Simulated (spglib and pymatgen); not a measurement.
Space group I4/mcm (No. 140); a = 8.6561 Å, b = 8.6561 Å, c = 7.2957 Å, α = 90.00°, β = 90.00°, γ = 90.00°

| atom | site | symmetry | x | y | z |
|---|---|---|---|---|---|
| Tl | 4a | 422 | 0.0000 | 0.0000 | 0.2500 |
| In | 4b | -42m | 0.0000 | 0.5000 | 0.2500 |
| Te | 8h | m.2m | 0.1771 | 0.3229 | 0.0000 |

### Question
What layers does a cut along (100) meet, and what is the surface unit cell?

### Answer
Surface mesh 7.296 Å × 8.656 Å, angle 90.0°, area 63.15 Å². The stacking repeats (up to a lateral shift) every 4.328 Å. Layers (atoms within 0.1 Å grouped), per mesh:

| layer | height (Å) | atoms | gap to next (Å) |
|---|---|---|---|
| 1 | 0.00 | In2 Tl2 | 1.53 |
| 2 | 1.53 | Te2 | 1.26 |
| 3 | 2.79 | Te2 | 1.53 |

Structure: Materials Project mp-22791, relaxed with DFT. Analysis: spglib and pymatgen, 0.01 Å.
